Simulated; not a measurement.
Ca2Mn3O8:
```xyz
13
Lattice="5.5095 2.9111 0.0000 -5.5095 2.9111 0.0000 -1.6562 0.0000 4.6464" Properties=species:S:1:pos:R:3 pbc="T T T"
Ca    -3.0292     2.9111     1.5507
Ca     1.3730     2.9111     3.0957
Mn    -0.8281     0.0000     2.3232
Mn     0.0000     1.5094     0.0000
Mn     0.0000     4.3128     0.0000
O     -0.4572     2.9111     4.4499
O     -1.1990     2.9111     0.1965
O     -5.9411     2.9111     4.1909
O      4.2849     2.9111     0.4555
O     -2.1106     4.5264     2.8288
O      0.4544     1.2958     1.8176
O      0.4544     4.5264     1.8176
O     -2.1106     1.2958     2.8288
```
The run is spin-polarised, in the one order tried: ferromagnetic.

Relaxed with r²SCAN. The run started spin-polarised and ended ferromagnetic.

### Question
Give charges and volumes of the independent atoms from Bader basins, DFT-r²SCAN with PAW potentials.

### Answer


```
atom  Bader charge (e)  Bader volume (Å³)
----  ----------------  -----------------
Ca1              +1.62               12.1
Mn3              +2.00                6.7
Mn4              +1.97                6.8
O6               -1.09               14.3
O8               -1.15               12.7
O10              -1.17               12.7
```

Space group C2/m. The workflow started from a Materials Project entry (that database holds measured and hypothetical structures alike); the Crystallography Open Database files this formula in space group No. 12, but the cells were not matched. Its standing as an ambient phase is unchecked. Symmetry was held in the r²SCAN relaxation; whether a distortion lowers the energy is not shown. Magnetic state: ferromagnetic, the only order run, not a proven ground state. Other orbital occupations within this spin state were not tried. No Hubbard U is applied.

Potentials: the later of the program's two PAW sets.
